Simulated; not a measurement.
Task: Each is relaxed and computed with DFT-r²SCAN with PAW potentials. Which is the only metal?
A. SiC, wurtzite
B. Nb2GaC, P6_3/mmc (Nb on 4f, Ga on 2d, C on 2a)
C. BaC2, R-3m (Ba on 3a, C on 6c)
D. GaAs, zinc blende

Result: B, Nb2GaC, P6_3/mmc (Nb on 4f, Ga on 2d, C on 2a). Nb2GaC: metal; SiC: gap 2.65 eV (indirect); GaAs: gap 0.96 eV (direct); BaC2: gap 1.79 eV (indirect). Standing as an ambient phase not checked: Nb2GaC, P6_3/mmc (Nb on 4f, Ga on 2d, C on 2a); BaC2, R-3m (Ba on 3a, C on 6c). All cells were relaxed under the symmetry of their starts (and spin orders); stability against distortions was not tested throughout. Rows with no word on spin ran without spin polarisation. Scalar-relativistic: spin–orbit coupling is off unless named, which matters more the heavier the elements.

Potentials: the later of the program's two PAW sets.
